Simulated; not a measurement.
Ni2Si (Co2Si type, space group Pnma)

```xyz
12
Lattice="4.9378 0.0000 0.0000 0.0000 3.6957 0.0000 0.0000 0.0000 7.0077" Properties=species:S:1:pos:R:3 pbc="T T T"
Ni     2.6771     0.9239     5.5669
Ni     0.2082     0.9239     4.9447
Ni     2.2607     2.7717     1.4408
Ni     4.7296     2.7717     2.0630
Ni     0.8416     0.9239     0.4207
Ni     3.3105     0.9239     3.0832
Ni     4.0963     2.7717     6.5870
Ni     1.6274     2.7717     3.9245
Si     3.5076     0.9239     0.8018
Si     1.0387     0.9239     2.7021
Si     1.4303     2.7717     6.2059
Si     3.8992     2.7717     4.3056
```

E(V) scan at fixed shape, V₀ the volume above. The atoms relax within the cell's symmetry.

The numbers are results of r2SCAN (plane waves to 500 eV, PAW, scalar-relativistic), not measurements. k mesh 8×10×6 (Γ-centred), Fermi-Dirac smearing 0.05 eV. Stress and pressure are positive under compression. Ni2Si is run without spin polarisation. Ni2Si was relaxed with its symmetry unable to fall. Relaxed Ni2Si has the space group of a phase filed in the COD or a table of measured cells, and wasn't matched to it further.

At one point of the scan the stress tensor (GPa) is:

```
    7.6      0.0      0.0
    0.0      9.4      0.0
    0.0      0.0      9.3
```

**Question.** Which point is it?
(A) V/V₀ = 0.964
(B) V/V₀ = 0.976
(C) V/V₀ = 0.952
(D) V/V₀ = 0.940

**Answer.** A, V/V₀ = 0.964

(A scan under strain: stresses follow from slopes of the energy per volume, elastic moduli from its curvatures.)
